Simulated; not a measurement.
The relaxed structure here is a generated cell of Cu: the first start was made by placing the elements on the sites of a structure type, and the end was not matched to a known phase here, so it may be hypothetical. Known forms of Cu include space group No. 225.

One stationary structure of Cu. All values below come from PBEsol (plane waves to 420 eV, PAW, scalar-relativistic).

```xyz
4
Lattice="1.2575 0.7260 8.2589 -1.2575 0.7260 8.2589 0.0000 -1.4520 8.2589" Properties=species:S:1:pos:R:3 pbc="T T T"
Cu     0.0000     0.0000     5.1593
Cu     0.0000     0.0000     9.2940
Cu     0.0000     0.0000    15.4826
Cu     0.0000     0.0000    19.6173
```

Task: Find the space group and the Wyckoff positions (tolerance 0.01 Å).

Result: Space group R-3m, hexagonal axes (No. 166); a = b = 2.5150 Å, c = 24.7767 Å, α = β = 90.00°, γ = 120.00°

```json
[
 {"atom": "Cu", "site": "6c", "symmetry": "3m", "x": "0.0000", "y": "0.0000", "z": "0.2082"},
 {"atom": "Cu", "site": "6c", "symmetry": "3m", "x": "0.0000", "y": "0.0000", "z": "0.3751"}
]
```

Task: Give the shortest distances between elements (the closest pairs, up to four, under 3.6 Å).

Result: Cu–Cu 2.51 Å.

```yaml
volume_per_atom: 11.31 Å³
band_gap: zero (metallic)
Density of states at the Fermi level: about 0.33 states/eV/atom (0.05 eV Fermi–Dirac broadening, 21×21×21 k-mesh)
```

No spin polarisation in the result.

The run could not lose the symmetry of its start: the end is stationary, and may be a saddle point rather than a minimum.

It was reached from a disturbed copy of a R-3m (No. 166) cell, against which it lies -0.16 eV/atom.
